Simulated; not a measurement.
A scan (energy against volume; even scaling of the relaxed cell, symmetry kept) gave these values. These are PBEsol (plane waves to 420 eV, PAW, scalar-relativistic) values and carry that method's errors.

- Bulk modulus at fixed cell shape B₀ (third-order Birch-Murnaghan fit): 76.5 GPa
- Pressure derivative B₀′ (fit): 4.2
- Equilibrium volume of the fit: 19.16 Å³/atom

Problem. Of these crystals, all scanned alike, which one is it?
(A) LaNbO₄ (space group C2/c)
(B) NbN (space group P6_3/mmc)
(C) YAl₃ (space group P6_3/mmc)
(D) LaGaO₃ (space group R-3c)

Solution. C, YAl₃ (space group P6_3/mmc). The others have, for the bulk modulus at fixed cell shape: LaGaO3 181 GPa, LaNbO4 130 GPa, NbN 331 GPa

All were relaxed with their symmetry unable to fall. LaGaO3 is run without spin polarisation. LaNbO4 is run without spin polarisation. NbN is run without spin polarisation. This is one of several known forms of LaGaO3; the measured ambient cells at hand have space group No. 62. This structure of YAl3 comes from the Materials Project and wasn't matched to a measured cell, so whether it has been observed is unchecked. YAl3 is run without spin polarisation. With the shape held, the modulus is that of even scaling; a crystal free to change shape is softer.

(A scan under strain: stresses follow from slopes of the energy per volume, elastic moduli from its curvatures.)
